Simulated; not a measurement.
One crystal and one scan (frozen-phonon scan) at two levels, PBE (plane waves to 420 eV, PAW, scalar-relativistic) and PBEsol (plane waves to 420 eV, PAW, scalar-relativistic), each from its own relaxed cell and on its own mesh. The cell shown is that of PBE.

hypothetical SiGe (CsCl type)

```
SiGe
1.0
    6.50324     0.00000     0.00000
    3.25162     3.25162     0.00000
    0.00000     0.00000     3.25162
Ge Si
2 2
Direct
  0.00000   0.00000   0.00000
  0.50000   0.00000   0.00000
  0.00000   0.50000   0.50000
  0.50000   0.50000   0.50000
```

A phonon eigenvector at M = (0.5, 0.5, 0.0) is frozen into this cell: atom i moves by Q times the vector below, so Q is the largest atomic displacement, in Å. The cell is held. (q is in reciprocal vectors of the primitive cell; the cell shown is doubled to hold the pattern.)

```tsv
atom	x	y	z
Si3	0.000	0.000	-1.000
Si4	0.000	0.000	1.000
```

Atoms not listed stay in place.

SiGe was placed on the CsCl prototype; in this space group it isn't among the measured cells at hand, so it is a hypothetical phase, unless it forms under other conditions. SiGe was relaxed with its symmetry unable to fall. (PBE) On this mesh the relaxed cell isn't quite at rest: it carries a pressure of -0.2 GPa (compression positive) at the zero of the scan. With partly filled bands, energies and forces of such displacements shift with the k mesh and the smearing. Percentages come from the unrounded values. Both scans cover Q from -0.660 to 0.660 Å.

Results of PBE:

- Lattice constant a (Å) = 3.252
- Energy at Q = 0.660 Å (meV/cell) = 19
- Position of the deepest minimum (fit) (Å) = 0.43
- Depth of the well (fit) (meV/cell) = 95
- Harmonic wavenumber from the curvature (finite differences) (cm⁻¹ (negative: imaginary)) = -106
- Space group of the distorted cell = P4/nmm (No. 129), lowered from Pm-3m
- Symmetry of the curve = even: the same for both signs
- Shape of the curve = a double well: the undisplaced structure is a maximum between two minima

Problem. What does PBEsol give for the same quantities?

Solution. 
```json
[
 {"quantity": "Lattice constant a (Å)", "PBEsol": "3.200", "PBE − PBEsol": "+0.052 (+1.6 %)"},
 {"quantity": "Energy at Q = 0.660 Å (meV/cell)", "PBEsol": "174", "PBE − PBEsol": "-155 (-89 %)"},
 {"quantity": "Position of the deepest minimum (fit) (Å)", "PBEsol": "0.34", "PBE − PBEsol": "+0.09 (+26 %)"},
 {"quantity": "Depth of the well (fit) (meV/cell)", "PBEsol": "48", "PBE − PBEsol": "+47 (+98 %)"},
 {"quantity": "Harmonic wavenumber from the curvature (finite differences) (cm⁻¹ (negative: imaginary))", "PBEsol": "-93", "PBE − PBEsol": "-13 (-14 %)"}
]
```

PBE gives the higher value for: lattice constant a; position of the deepest minimum; depth of the well. PBE gives the lower value for: energy at Q = 0.660 Å; harmonic wavenumber from the curvature. Both give the same space group of the distorted cell: P4/nmm (No. 129), lowered from Pm-3m.

(A displaced cell: forces are minus the slopes of the energy, force constants its curvatures, and phonons follow from these.)
